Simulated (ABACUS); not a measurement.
Band structure of MgO (Fm-3m, 2 atoms in the cell; from Materials Project mp-1265).

```yaml
crystal:
  lattice:
    - [0.00000, 2.09700, 2.09700]
    - [2.09700, 0.00000, 2.09700]
    - [2.09700, 2.09700, 0.00000]
  atoms:
    - { symbol: Mg, position: [0.00000, 0.00000, 0.00000] }
    - { symbol: O, position: [0.50000, 0.50000, 0.50000] }
```

Computed with PBE, numerical atomic orbitals TZDP (confined pseudo-atomic orbitals with Gaussian additions; energy shift 0.01 Ry), PseudoDojo 0.5 standard norm-conserving PBE (tails mended) pseudopotentials run with ABACUS.

Settings: basis = TZDP numerical atomic orbitals, energy shift 0.01 Ry; KPT = Gamma 12 12 12 0 0 0; basis_type = lcao; dft_functional = PBE; ecutwfc = 100 Ry; smearing_method = fixed; potentials = PseudoDojo 0.5 standard norm-conserving PBE (tails mended); symmetry = 1; symmetry_prec = 1e-05; nbands = 14; ks_solver = genelpa; scf_nmax = 100; scf_thr = 1.0e-06; mixing_type = pulay.

The atom-centred basis is finite, which shifts total energies, pressures and gaps against plane waves. The structure comes from a collection of computed structures, made at another level of theory; the collection holds predicted forms beside known ones.

Predict the gap along the standard path and the places of the band edges.

The gap along the path is 4.88 eV, direct at Γ to within 0.01 eV.

Points are given in units of this cell's reciprocal vectors. Levels in eV from the top of the valence band on the SCF mesh, bands 5 to 9:
```json
[
 {"point": "Γ (0 0 0)", "5": "-17.27", "6": "0.00", "7": "0.00", "8": "0.00", "9": "4.88"},
 {"point": "X (0.5 0 0.5)", "5": "-15.70", "6": "-4.11", "7": "-1.37", "8": "-1.37", "9": "9.26"},
 {"point": "W (0.5 0.25 0.75)", "5": "-15.63", "6": "-2.98", "7": "-2.98", "8": "-1.80", "9": "11.80"},
 {"point": "K (0.375 0.375 0.75)", "5": "-15.66", "6": "-3.52", "7": "-2.74", "8": "-1.16", "9": "10.24"},
 {"point": "L (0.5 0.5 0.5)", "5": "-15.92", "6": "-4.68", "7": "-0.67", "8": "-0.67", "9": "8.06"},
 {"point": "U (0.625 0.25 0.625)", "5": "-15.66", "6": "-3.52", "7": "-2.74", "8": "-1.16", "9": "10.24"}
]
```

Higher empty bands are left out: an atom-centred basis made for the valence describes them poorly.

The atomic orbitals were generated for these runs; they are not ABACUS's published sets and were checked against plane waves on a few crystals only.

“Tails mended”: in these copies of the files the far tail of each local potential was reset to the Coulomb form.
